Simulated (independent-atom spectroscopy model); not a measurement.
**X-ray reflectivity of Cu / MgO**

Simulated: specular X-ray reflectivity by Parratt recursion with Névot-Croce roughness and Henke factors; no beam divergence or background; θ is the grazing angle of incidence, not 2θ. Photon energy 8047.8 eV; layers from the top.

```
layer  density (g/cm³)  thickness (nm)  roughness of its top (nm)
   Cu             7.77            5.07                       0.99
  MgO             3.58       substrate                       0.96
```

(θ (°), log₁₀ R): (0.100, -0.01), (0.150, -0.01), (0.200, -0.01), (0.250, -0.02), (0.300, -0.29), (0.350, -0.54), (0.400, -0.77), (0.450, -0.99), (0.500, -1.22), (0.550, -1.46), (0.600, -1.71), (0.650, -1.99), (0.700, -2.28), (0.750, -2.61), (0.800, -2.97), (0.850, -3.37), (0.900, -3.79), (0.950, -4.10), (1.000, -4.15), (1.050, -4.10), (1.100, -4.08), (1.150, -4.09), (1.200, -4.16), (1.250, -4.25), (1.300, -4.38), (1.350, -4.55), (1.400, -4.74), (1.450, -4.96), (1.500, -5.21), (1.550, -5.50), (1.600, -5.83), (1.650, -6.21), (1.700, -6.65), (1.750, -7.11), (1.800, -7.37), (1.850, -7.36), (1.900, -7.30), (1.950, -7.30), (2.000, -7.35), (2.050, -7.45), (2.100, -7.59), (2.150, -7.76), (2.200, -7.96), (2.250, -8.20), (2.300, -8.47), (2.350, -8.77)

The reflectivity stays below one half from 0.35° on. Away from its ends the grid shows 2 minima deeper than 0.02 in log₁₀ R, and log₁₀ R is -8.8 at 2.35°.
